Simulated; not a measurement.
The start is a relaxed Hf cell displaced along its unstable phonon at q = (½, 0, 0) of its primitive reciprocal cell (91i cm⁻¹), largest move 0.15 Å. The structure is fully relaxed (lattice and positions, P = 0) with PBE (plane waves to 420 eV, PAW, scalar-relativistic). The first steps use a coarse 13×13×13 k-mesh.

Initial structure:
```
CELL_PARAMETERS angstrom
     -3.54600     3.54600     3.54600
      1.77300    -1.77300     1.77300
      1.77300     1.77300    -1.77300
ATOMIC_POSITIONS crystal
  Hf 0.00000 0.97009 0.02991
  Hf 0.50000 0.02991 0.97009
```

Problem. Which atoms feel the largest initial force, and how large is it?

Solution. 0.43 eV/Å, on Hf1, Hf2 (atoms numbered as listed).

Problem. Does it find its way back to the structure it was made from?

Solution. It does not go back: it reaches P6₃/mmc (No. 194), hcp (Mg type), 0.18 eV/atom below the parent.

Problem. How do the shortest distances between atoms change?

Solution. The closest pairs of elements (up to four, under 3.6 Å), start → end: Hf–Hf 3.07 → 3.14 Å.

Problem. What band gap does the relaxed structure have at this level?

Solution. No gap (metallic).

Problem. What does it relax into? Give the structure.

Solution. 
```cif
data_Hf2
_chemical_formula_sum 'Hf2'
_space_group_name_H-M_alt 'P63/mmc'
_space_group_IT_number 194
_space_group_name_Hall '-P 6c 2c'
_cell_length_a 3.20412
_cell_length_b 3.20412
_cell_length_c 5.06897
_cell_angle_alpha 90.000
_cell_angle_beta 90.000
_cell_angle_gamma 120.000
loop_
_atom_site_label
_atom_site_type_symbol
_atom_site_symmetry_multiplicity
_atom_site_Wyckoff_symbol
_atom_site_fract_x
_atom_site_fract_y
_atom_site_fract_z
_atom_site_occupancy
Hf1 Hf 2 c 0.33333 0.66667 0.25000 1
```

Final values are on a 17×17×9 k-mesh of the relaxed cell. No spin polarisation in the result.

The run could not lose the symmetry of its start.

Of the parent cell (Im-3m (No. 229)): This is a known allotrope of Hf, reached from a generated start. Known forms of Hf include space group No. 194.
